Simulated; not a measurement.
K2O (anti-fluorite, space group No. 225), the unnamed program at the PBEsol level (PAW). The conduction-band minimum lies at Γ, with 1 equivalent valley. Second derivatives d²E/dk² of the lowest band at one valley (eV·Å²), along Cartesian directions:

```json
[
 {"direction": "[100]", "d²E/dk²": "19.60"},
 {"direction": "[010]", "d²E/dk²": "19.60"},
 {"direction": "[001]", "d²E/dk²": "19.60"},
 {"direction": "[110]", "d²E/dk²": "19.60"},
 {"direction": "[101]", "d²E/dk²": "19.60"},
 {"direction": "[011]", "d²E/dk²": "19.60"}
]
```

Question: Find the principal effective masses, the density-of-states mass and the conductivity mass.

Answer: Off-diagonal terms follow from H_xy = H[110] − (H_xx + H_yy)/2, and m*/mₑ = 7.620 eV·Å² over each eigenvalue: 0.39, 0.39, 0.39. One valley's DOS mass (m₁m₂m₃)^(1/3) = 0.39, conductivity mass 3/(Σ 1/mᵢ) = 0.39 mₑ.

Question: What effective density of states Nc follows at 300 K for parabolic valleys?

Answer: Nc = 2.509e19 × 1 × (0.39)^(3/2) ≈ 6.1e18 cm⁻³.

Question: With the computed static dielectric constant 8.74 (mean of the diagonal), estimate a hydrogenic donor's binding energy and radius.

Answer: E = 13.606 eV × 0.39/8.74² ≈ 69 meV; a = 0.529 Å × ε/m* ≈ 12 Å. Semilocal masses tend to be too small where the gap is.

Space group Fm-3m (anti-fluorite). The cell was relaxed with PBEsol under the symmetry of its start; of distortions, only those at the zone centre were tested.

Potentials: the later of the program's two PAW sets.
